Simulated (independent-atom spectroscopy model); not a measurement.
Ce₃Pt₂: ion backscattering

Material: Ce₃Pt₂, density 10.478 g/cm³ (from a DFT-relaxed cell). Simulated ion backscattering from a thin film (Rutherford cross sections with L'Ecuyer screening, mean atomic weights, no energy loss or resonances); ideal resolution, and atoms about as light as the ion give no peak.

Input settings:

```yaml
task: "rbs"
elements: ["Ce", "Pt"]
counts: [3, 2]
density: 10.478   # g/cm^3
ion: "H"
ion_energy: 0.1   # MeV
scattering_angle: 160   # deg
```

Conditions: 0.1 MeV ¹H ions, scattering angle 160°.

```
energy (keV)  assignment  relative intensity  kinematic factor  cross section (b/sr)
        97.2          Ce                88.2            0.9725                   412
        98.0          Pt               100.0            0.9802                   701
```
